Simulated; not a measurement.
MoRu:
```cif
data_MoRu
_chemical_formula_sum 'Ru1 Mo1'
_space_group_name_H-M_alt 'P4/mmm'
_space_group_IT_number 123
_space_group_name_Hall '-P 4 2'
_cell_length_a 2.74544
_cell_length_b 2.74544
_cell_length_c 3.80658
_cell_angle_alpha 90.000
_cell_angle_beta 90.000
_cell_angle_gamma 90.000
loop_
_atom_site_label
_atom_site_type_symbol
_atom_site_symmetry_multiplicity
_atom_site_Wyckoff_symbol
_atom_site_fract_x
_atom_site_fract_y
_atom_site_fract_z
_atom_site_occupancy
Ru1 Ru 1 a 0.00000 0.00000 0.00000 1
Mo1 Mo 1 d 0.50000 0.50000 0.50000 1
```

Relaxed with PBEsol.

### Question
Decompose the optical modes at the zone centre into irreducible representations, and say which are infrared and Raman allowed.

### Answer
Point group 4/mmm: Γ_opt = A2u + Eu. Infrared: A2u, Eu. Raman: none.

### Question
Assign frequencies (DFPT, PBEsol in a plane-wave PAW code).

### Answer
Eu 154, A2u 216 cm⁻¹.

The start of the workflow was typed in or built on a structure type; neither database checked (COD, Materials Project) lists it. Its standing as an ambient phase is unchecked. The PBEsol relaxation kept the symmetry of its start; of distortions, only those at the zone centre were tested. No spin polarisation was allowed. As this level gives no gap, phonon frequencies hold no LO–TO term and depend on the k-mesh and smearing (Fermi–Dirac, 0.1 eV here).

Potentials: the earlier of the program's two PAW sets. The files were generated under PBE; for other functionals the program regenerates the frozen cores, and for LDA and PBEsol the local potential too.
